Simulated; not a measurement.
YOF in space group P4/nmm (No. 129; Y on 2c, O on 2b, F on 2a) at seven volumes, DFT-LDA with PAW potentials, shape and atoms relaxed at each. One row is withheld.

```tsv
V (Å³/atom)	P (GPa)	gap on the k-mesh (eV)
11.547	17.28	5.26
11.927	10.55	5.22
12.308	4.84	5.17
12.689	0.00	5.05
13.069	?	?
13.450	-7.58	4.84
13.831	-10.54	4.74
```

### Question
Fit the shown pressures and predict the withheld one.

### Answer
P = (3/2)B₀(x^(7/2) − x^(5/2))[1 + (3/4)(B′ − 4)(x − 1)] with x = (V₀/V)^(2/3). Least squares on the six rows gives V₀ = 12.689 Å³/atom, B₀ = 148 GPa, B′ = 4.48. At V = 13.069, x = 0.9805 and P = -4.09 GPa. The run itself gave -4.10 GPa.

### Question
Do the same for the gap.

### Answer
A parabola in y = ln(V/V₀) gives E_g = 5.06 + (-3.1)y + (-10)y² eV; at y = 0.0295 that is 4.97 eV. The run gave 4.94 eV.

The first step of the workflow began from a Materials Project structure, measured or hypothetical; the Crystallography Open Database copy checked does not list it. COD files the formula under space group No. 166, so this cell is another polymorph or a model. Whether it is the stable phase at ambient conditions was not checked. The cell was relaxed with LDA under the symmetry of its start; phonons on a q-mesh show no instability. The run is not spin-polarised. Spin–orbit coupling is left out wherever it is not named.

Potentials: the later of the program's two PAW sets.
